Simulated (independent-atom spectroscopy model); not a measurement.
X-ray reflectivity of LiF / TiO₂ / C / Zr / Al₂O₃

Simulated: specular X-ray reflectivity by Parratt recursion with Névot-Croce roughness and Henke factors; no beam divergence or background; θ is the grazing angle of incidence, not 2θ. Photon energy 8047.8 eV; layers from the top.

| layer | density (g/cm³) | thickness (nm) | roughness of its top (nm) |
| --- | --- | --- | --- |
| LiF | 2.29 | 6.22 | 0.12 |
| TiO₂ | 3.68 | 14.8 | 0.83 |
| C | 1.89 | 18.9 | 0.7 |
| Zr | 6.18 | 3.52 | 0.52 |
| Al₂O₃ | 3.95 | substrate | 0.67 |

(θ (°), log₁₀ R): (0.070, 0.00), (0.090, 0.00), (0.110, -0.01), (0.130, -0.01), (0.150, -0.01), (0.170, -0.01), (0.190, -0.02), (0.210, -0.03), (0.230, -0.07), (0.250, -0.05), (0.270, -0.09), (0.290, -0.36), (0.310, -2.22), (0.330, -1.22), (0.350, -1.21), (0.370, -1.49), (0.390, -1.38), (0.410, -1.27), (0.430, -1.38), (0.450, -1.66), (0.470, -1.84), (0.490, -1.83), (0.510, -2.00), (0.530, -2.62), (0.550, -2.58), (0.570, -1.94), (0.590, -1.75), (0.610, -1.83), (0.630, -2.19), (0.650, -2.84), (0.670, -2.55), (0.690, -2.24), (0.710, -2.27), (0.730, -2.69), (0.750, -4.51), (0.770, -2.87), (0.790, -2.41), (0.810, -2.33), (0.830, -2.52), (0.850, -3.03), (0.870, -3.68), (0.890, -3.15), (0.910, -2.94), (0.930, -3.09), (0.950, -3.69), (0.970, -4.63), (0.990, -3.45), (1.010, -3.17), (1.030, -3.20), (1.050, -3.50)

The reflectivity stays below one half from 0.29° on. Away from its ends the grid shows 8 minima deeper than 0.02 in log₁₀ R, and log₁₀ R is -3.5 at 1.05°.
